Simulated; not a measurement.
PbF2:
Space group Fm-3m (No. 225); a = 5.952 Å, b = 5.952 Å, c = 5.952 Å, α = 90.00°, β = 90.00°, γ = 90.00°

| atom | site | symmetry | x | y | z |
|---|---|---|---|---|---|
| Pb | 4a | m-3m | 0.0000 | 0.0000 | 0.0000 |
| F | 8c | -43m | 0.2500 | 0.2500 | 0.2500 |
(The calculation used a cell of 3 atoms; values per cell refer to that cell.)

Relaxed with HSE06 in a plane-wave PAW code. Indices refer to the conventional cell of Fm-3m, a = b = c = 5.952 Å, α = β = γ = 90.00°.

### Question
Simulate the powder diffraction pattern (Ag Kα, λ = 0.560885 Å; lines above 1 %) up to 2θ = 30°.

### Answer
Simulated powder pattern, Ag Kα, λ = 0.560885 Å (kinematic, ideal powder, no thermal factors, no anomalous dispersion; the 30 strongest lines at most, above 1 %, up to 2θ = 30°):

```csv
2θ (°),d (Å),I/Imax (%),hkl
9.36,3.437,100,(111)
10.81,2.976,34,(200)
15.32,2.104,62,(220)
17.98,1.795,58,(311)
18.79,1.718,12,(222)
21.73,1.488,11,(400)
23.70,1.366,27,(331)
24.33,1.331,18,(420)
26.69,1.215,24,(422)
28.34,1.146,21,(511)+(333)
```

The cell was relaxed with HSE06 under the symmetry of its start. Scalar-relativistic: spin–orbit coupling is off unless named, which matters more the heavier the elements.

Potentials: the later of the program's two PAW sets.
